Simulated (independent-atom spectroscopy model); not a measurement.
# Microprobe k-ratios of La₃YbBeS₇

Material: La₃YbBeS₇, density 4.946 g/cm³ (from a DFT-relaxed cell). k-ratios are calculated against notional pure-element standards by Monte Carlo with 8000 tracks; absorption is included, secondary fluorescence is not, and H to Be give no line.

Beam 20 keV at normal incidence, take-off angle 40°.

```
 line  mass share (%)  k-ratio  k / mass fraction  escaping fraction  mean depth (nm)
La Lα            50.6    0.448               0.89               0.86              510
Yb Lα            21.0    0.178               0.85               0.91              440
 S Kα            27.3    0.200               0.73               0.55              570
```

Run: 0.93 s of CPU time on 1 thread of Intel(R) Xeon(R) Processor @ 2.60GHz (shared host), peak memory 0.87 GiB. The time includes the standards where they had not yet been cached.
